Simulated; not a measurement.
# TiH3Br: balancing the decomposition

These are results of DFT PBE, scalar-relativistic, plane waves, PAW, not measurements. Settings: cutoff 420 eV, Γ-centred meshes spaced at most about 0.3 Å⁻¹, and about 0.25 Å⁻¹ or finer for metals (2π included), Gaussian smearing. No spin polarisation.

The zero of energy is the elements' standard structures at the same level (H₂ as a molecule); no fitted shifts are applied. The references include crystalline Br.

These are static total energies at zero pressure. Weakly bound directions are ill-defined at this level, which has no dispersion term (TiH3Br P4mm, TiBr4 Pa-3). The reference form of Br is held partly by dispersion forces, which this level lacks. With hydrogen, zero-point motion can shift formation energies by some tens of meV/atom.

A trial structure of TiH3Br (reached from: PrBPt3 type (P4mm); relaxed: space group P4mm (No. 99), a = 3.331 Å, c = 5.749 Å) has a formation energy of -0.198 eV/atom. At its composition the lowest mixture among the elements and 9 reference phases computed alike (known compounds that weren't computed, and may change it: Ti7Br16) consists of these:

```
        phase             source  ΔE_f (eV/atom)
     H2 (gas)            element           0.000
 TiBr4 (Pa-3)  Materials Project          -1.241
TiH2 (I4/mmm)  Materials Project          -0.494
```

**Question.** Write the balanced decomposition and find its energy per atom, per formula unit and per mole of formula units.

**Answer.** Balancing Ti, H and Br gives 4 TiH3Br → 3 H2 + TiBr4 + 3 TiH2. The left side holds 20 atoms, and the products take 6/20 (H2), 5/20 (TiBr4) and 9/20 (TiH2) of them. The mixture therefore lies at 6/20 × (0.000) + 5/20 × (-1.241) + 9/20 × (-0.494) = -0.533 eV/atom. The reaction energy is -0.533 − (-0.198) = -0.335 eV/atom. Times 5 atoms that is -1.675 eV per TiH3Br, and times 96.485 it is -162 kJ per mole of TiH3Br. Decomposition is downhill, so the trial structure is unstable against this mixture. Entropy of the gas would favour the products further at finite temperature.
